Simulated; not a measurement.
A starting guess for ZnCu₂SnS₄:

```yaml
crystal:
  lattice:
    - [-2.71710, 2.71710, 5.42480]
    - [2.71710, -2.71710, 5.42480]
    - [2.71710, 2.71710, -5.42480]
  atoms:
    - { symbol: Cu, position: [0.00000, 0.00000, 0.00000] }
    - { symbol: Cu, position: [0.75000, 0.25000, 0.50000] }
    - { symbol: Zn, position: [0.25000, 0.75000, 0.50000] }
    - { symbol: Sn, position: [0.50000, 0.50000, 0.00000] }
    - { symbol: S, position: [0.37161, 0.88441, 0.99960] }
    - { symbol: S, position: [0.11559, 0.11519, 0.48720] }
    - { symbol: S, position: [0.88481, 0.37201, 0.00040] }
    - { symbol: S, position: [0.62799, 0.62839, 0.51280] }
```

Question: What pressure and largest force component does plane-wave PAW r²SCAN find here?

Answer: -0.3 GPa and 0.42 eV/Å.

Question: Cell and atoms are relaxed under the start's symmetry. What changes?

Answer: The volume shrinks by 1.0 % and the energy changes by -5 meV/atom; space group I-4. Structure at the end of this first relaxation, on a 6×6×6 k-mesh:
```yaml
crystal:
  lattice:
    - [-2.70740, 2.70740, 5.40886]
    - [2.70740, -2.70740, 5.40886]
    - [2.70740, 2.70740, -5.40886]
  atoms:
    - { symbol: Cu, position: [0.00000, 0.00000, 0.00000] }
    - { symbol: Cu, position: [0.75000, 0.25000, 0.50000] }
    - { symbol: Zn, position: [0.25000, 0.75000, 0.50000] }
    - { symbol: Sn, position: [0.50000, 0.50000, 0.00000] }
    - { symbol: S, position: [0.37130, 0.89344, 0.00646] }
    - { symbol: S, position: [0.10656, 0.11302, 0.47786] }
    - { symbol: S, position: [0.88698, 0.36484, 0.99354] }
    - { symbol: S, position: [0.63516, 0.62870, 0.52214] }
```

Symmetry was held in the r²SCAN relaxation. No spin polarisation was allowed. Spin–orbit coupling is left out wherever it is not named.

Potentials: the later of the program's two PAW sets.
